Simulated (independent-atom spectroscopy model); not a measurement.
Calculated: angle-resolved photoelectron peak ratio of a uniform film on a substrate, with effective attenuation lengths from TPP-2M inelastic mean free paths (nominal band gaps) corrected for elastic scattering by the single-scattering albedo, Dirac-Hartree-Slater cross sections, magic-angle geometry in the dipole approximation. Angles are from the surface normal. Film Ti (4.28 g/cm³) on Si (2.33 g/cm³), photon energy 1486.7 eV, peaks Ti 2p3/2 (film) and Si 2s (substrate).

Attenuation lengths: 1.87 nm for the film peak in the film, 2.34 nm for the substrate peak in the film and 2.75 nm in the substrate.

**Question.** The model is R = R∞·[1 − exp(−d/(L_f cos θ))]/exp(−d/(L_s cos θ)), with L_f and L_s the lengths of the film and substrate peaks in the film, and R∞ = 3.899 the ratio of the two bulk signals. How thick is the film?

```
emission angle (°)  film/substrate ratio
                 0                  2.48
                10                  2.52
                20                  2.67
                30                  2.95
                40                  3.43
                45                  3.79
                50                  4.29
                55                  4.99
```

**Answer.** d = 1.0 nm. At normal emission 1 − exp(−d/L_f) = 0.415 and exp(−d/L_s) = 0.652, which gives R ≈ 2.48.
